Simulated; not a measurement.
**Slab of rocksalt ZrN (100), 4 layers**

The slab is cut from the rocksalt crystal, which needn't be the stable phase, as relaxed on PAW files (12.13 Å³/atom), with 16 Å of vacuum and a dipole correction:

```yaml
crystal:
  lattice:
    - [3.24895, 0.00000, 0.00000]
    - [0.00000, 3.24895, 0.00000]
    - [0.00000, 0.00000, 22.89210]
  atoms:
    - { symbol: Zr, position: [0.00000, 0.00000, 0.34947] }
    - { symbol: N, position: [0.50000, 0.50000, 0.34947] }
    - { symbol: Zr, position: [0.50000, 0.50000, 0.44982] }
    - { symbol: N, position: [0.00000, 0.00000, 0.44982] }
    - { symbol: Zr, position: [0.00000, 0.00000, 0.55018] }
    - { symbol: N, position: [0.50000, 0.50000, 0.55018] }
    - { symbol: Zr, position: [0.50000, 0.50000, 0.65053] }
    - { symbol: N, position: [0.00000, 0.00000, 0.65053] }
```

Level of theory: DFT with PBE, scalar-relativistic, in the program; a Γ-centred 10×10×1 k mesh, Fermi–Dirac smearing of 0.05 eV, no spin polarisation. LAPW: all electrons, basis error target 1 meV/atom; PAW: frozen-core files, cutoff 420 eV.

The bulk energy comes from a cell in the slab's orientation on a 10×10×7 mesh. The surface energy is (E(slab) − N·E(bulk))/2A at zero smearing, the mean of both faces; thin slabs carry quantum-size effects.

The program warned of electron density in the middle of the vacuum in some runs, so work functions there carry some error.

Problem. As cut, the LAPW slab lies 2.149 eV above 8 atoms of bulk. What surface energy is that?

Solution. Over two faces of 10.56 Å² it is 101.8 meV/Å², and times 16.02 J/m² per eV/Å² that gives γ = 1.631 J/m².

```json
{"method": "LAPW", "γ as cut (J/m²)": "1.631", "γ relaxed (J/m²)": "1.439", "Φ as cut (eV)": "2.50", "Φ relaxed (eV)": "2.13"}
{"method": "PAW", "γ as cut (J/m²)": "1.631", "γ relaxed (J/m²)": "1.439", "Φ as cut (eV)": "2.50", "Φ relaxed (eV)": "2.13"}
```

Problem. How do the spacings between the planes relax (positions relaxed on PAW files)?

Solution. From the bottom face up: d12 -2.0 % of 2.297 Å, d23 +0.4 % of 2.297 Å, d34 -2.0 % of 2.297 Å. The outer plane rumples by 0.150 Å.

Problem. What changes if relativity is switched off, at the same positions?

Solution. LAPW then gives: no gap, work function 2.19 eV.

Problem. A 3d core hole is made on one atom of each kind in every 1×1 cell (PAW hole dataset, neutral cell, valence without spin). What does it cost by layer?

Solution. layer 1 179.11 eV, layer 2 178.77 eV. Shifts between layers mean more than the absolute values, and a whole layer of holes screens otherwise than one hole.

Problem. In the relaxed 1×1 cell, replace the outer, then the middle Zr by Nb, which changes a whole layer. What shift does this Z+1 picture give?

Solution. E(outer) − E(middle) = +0.35 eV by LAPW and +0.35 eV by PAW; a positive value puts the surface line at higher binding energy.

Timing: 12 timed runs behind this (inputs of 4 to 8 atoms) needed 1.5 to 98 s of wall time each (median 38 s), on 3 threads of Intel Xeon 6975P-C (Granite Rapids). Launch command: `dft run input.yaml --threads 3 --pin off --max-ram 8192MiB --backend cpu --events-out ev --progress --plain --runs-dir out`. The hosts were shared, so the times are rough. The program was a development build.
